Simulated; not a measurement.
CrCuO2 (delafossite type, space group R-3m)

```xyz
4
Lattice="1.5064 0.8697 5.7051 -1.5064 0.8697 5.7051 0.0000 -1.7394 5.7051" Properties=species:S:1:pos:R:3 pbc="T T T"
Cu     0.0000     0.0000     0.0000
Cr     0.0000     0.0000     8.5576
O      0.0000     0.0000     1.8562
O      0.0000     0.0000    15.2591
```

In each cell atom 3 (O, nearest neighbour Cu at 1.856 Å; its periodic images, 3.0 Å or more away, move with it) moves by s·(0.707, 0.707, 0.000) (along Cartesian [110]), the rest being held.

All values below come from PBE (plane waves to 420 eV, PAW, scalar-relativistic). k mesh 10×10×10 (Γ-centred), Fermi-Dirac smearing 0.05 eV. Energies are smeared free energies. As the smearing reaches across the gap at some points, energies and forces of such displacements shift with the k mesh and the smearing. CrCuO2 is run spin-polarised and with no Hubbard U. CrCuO2 was relaxed with its symmetry unable to fall. Relaxed CrCuO2 ends ferromagnetic. The PAW data are the program's earlier set. Other magnetic orders were not checked, so this need not be the ground state. ΔE is measured from the undisplaced structure. The last digit holds for this mesh only.

| s (Å) | ΔE (meV/cell) |
|---|---|
| -0.560 | 2165.1 |
| -0.448 | 1296.5 |
| -0.336 | 680.2 |
| -0.224 | withheld |
| -0.112 | 66.3 |
| 0.000 | 0.0 |
| 0.112 | 59.4 |
| 0.224 | 226.1 |
| 0.336 | 483.0 |
| 0.448 | 809.9 |
| 0.560 | 1181.1 |

Task: Fit a polynomial form (powers 2, 3, 4) to the given rows and predict ΔE at s = -0.224.

Result: Least squares on the 10 given rows: ΔE = (5069)·s² + (-2775)·s³ + (852.3)·s⁴, in meV/cell with s in Å; root-mean-square residual 4.71 meV/cell. At -0.224 the fit gives 287.7 meV/cell; the calculation gives 282.6 meV/cell, so the interpolation is off by 5.1 (+1.8 %). The quadratic term alone would give 254.3 meV/cell.

(For displaced atoms, the force is minus the slope of the energy, and its curvature is a force constant, which sets phonon frequencies.)
